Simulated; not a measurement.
## RaFe2 in the AlB2-type structure

Computed with an electronic-structure code (plane waves, PAW, 600 eV cutoff): PBEsol, scalar-relativistic, collinear spin, Γ-centred 10×10×6 mesh, 0.05 eV Gaussian smearing; PAW files: the program's generated set soft_2.

```cif
data_structure
_symmetry_space_group_name_H-M 'P6/mmm'
_symmetry_Int_Tables_number 191
_cell_length_a 4.0281
_cell_length_b 4.0281
_cell_length_c 5.1484
_cell_angle_alpha 90.000
_cell_angle_beta 90.000
_cell_angle_gamma 120.000
_cell_volume 72.35
loop_
_atom_site_label
_atom_site_type_symbol
_atom_site_symmetry_multiplicity
_atom_site_Wyckoff_symbol
_atom_site_fract_x
_atom_site_fract_y
_atom_site_fract_z
_atom_site_occupancy
Ra1 Ra 1 a 0.00000 0.00000 0.00000 1
Fe1 Fe 2 d 0.33333 0.66667 0.50000 1
```

The cell came from substitution into a structure type; no database entry of this phase was matched, which doesn't show that none exists.

Magnetic state: ferromagnetic, site spin moments Ra -0.08; Fe 2.06 μB.

The pressure at this geometry is -3.5 GPa.

**Question.** Which orbitals carry the states at the Fermi level, and how many states are there?

**Answer.** Within 0.1 eV of it: Fe 3d 79 %, Fe 4s 15 % (shares among the projected shells; no valence p shell of Fe is among them). The density of states at the Fermi level is about 3.4 states/eV per cell, averaged over 0.3 eV.

Density of states (tetrahedra, averaged over 0.4 eV; states/eV per cell of 3 atoms; energy in eV from the Fermi level):

```csv
E (eV),DOS
-5.65,0.0
-5.25,0.1
-4.85,0.2
-4.45,0.3
-4.05,0.5
-3.65,0.9
-3.25,2.0
-2.85,3.0
-2.45,7.1
-2.05,3.6
-1.65,5.2
-1.25,5.5
-0.85,7.0
-0.45,7.4
-0.05,3.6
0.35,4.1
0.75,2.7
1.15,2.9
1.55,4.6
1.95,2.4
2.35,3.7
2.75,3.4
3.15,2.5
3.55,1.7
3.95,1.3
```

For elements this heavy, spin–orbit coupling would shift levels and gaps; it isn't included here. Site moments are of spin, integrated over atomic spheres. No antiparallel order was tried.

Time and hardware: the run behind this (3 atoms in its input, 3 SCF iterations) took 38 s of wall time on 4 threads (processor not recorded). The program was a development build.
